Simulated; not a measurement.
Si$_{2}$W in space group Fddd (No. 70; Si on 16f, W on 8a) at seven volumes, DFT-PBEsol with PAW potentials, shape and atoms relaxed at each. One row is withheld.

| V (Å³/atom) | P (GPa) |
|---|---|
| 12.128 | 26.82 |
| 12.528 | ? |
| 12.928 | 7.55 |
| 13.327 | -0.01 |
| 13.727 | -6.42 |
| 14.127 | -11.81 |
| 14.527 | -16.32 |

**Question.** Fit the shown pressures and predict the withheld one.

**Answer.** Third-order Birch–Murnaghan: P = (3/2)B₀(x^(7/2) − x^(5/2))[1 + (3/4)(B′ − 4)(x − 1)] with x = (V₀/V)^(2/3). Least squares on the six rows gives V₀ = 13.327 Å³/atom, B₀ = 230.2 GPa, B′ = 4.49. At V = 12.528, x = 1.0421 and P = 16.36 GPa. The run itself gave 16.41 GPa.

A made-up cell: these elements were put on the sites of a structure type; neither database checked (COD, Materials Project) lists it. It is not the phase usual at ambient conditions (space group No. 139). The PBEsol relaxation kept the symmetry of its start; whether a distortion lowers the energy is not shown. The run is not spin-polarised. Spin–orbit coupling is left out wherever it is not named.

Potentials: the earlier of the program's two PAW sets. The files were generated under PBE; for other functionals the program regenerates the frozen cores, and for LDA and PBEsol the local potential too.
